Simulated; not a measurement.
# CsRb₂GaBr₆ (Fm-3m), zone-centre modes

Theory: DFT PBE, scalar-relativistic, plane waves, PAW. Cutoff 420 eV, Γ-centred 4×4×4 k-points, Gaussian smearing of 0.05 eV. No spin polarisation.

Reference structure (relaxed at this level; it needn't be the usual structure):

```
Cs Rb Ga Br
1.0
     0.00000    5.94124    5.94124
     5.94124    0.00000    5.94124
     5.94124    5.94124    0.00000
Cs Rb Ga Br
1 2 1 6
Direct
  0.50000 0.50000 0.50000
  0.75000 0.75000 0.75000
  0.25000 0.25000 0.25000
  0.00000 0.00000 0.00000
  0.78385 0.21615 0.21615
  0.21615 0.21615 0.78385
  0.21615 0.78385 0.78385
  0.21615 0.78385 0.21615
  0.78385 0.21615 0.78385
  0.78385 0.78385 0.21615
```

Harmonic modes by finite displacements of 0.02 Å, without the LO–TO term.

Problem. At this geometry, is the structure stable against these modes?

Solution. No: 9 modes are unstable, the strongest at 35i cm⁻¹.

Problem. List the wavenumbers in cm⁻¹.

Solution. 35i, 35i, 35i, 26i, 26i, 26i, 16i, 16i, 16i, 0, 0, 0, 49, 49, 49, 65, 65, 65, 87, 87, 87, 115, 115, 124, 124, 124, 171, 174, 174, 174.

Cost: 1 run of about 2.7 core-minutes, on Arm Neoverse V1 (shared hosts).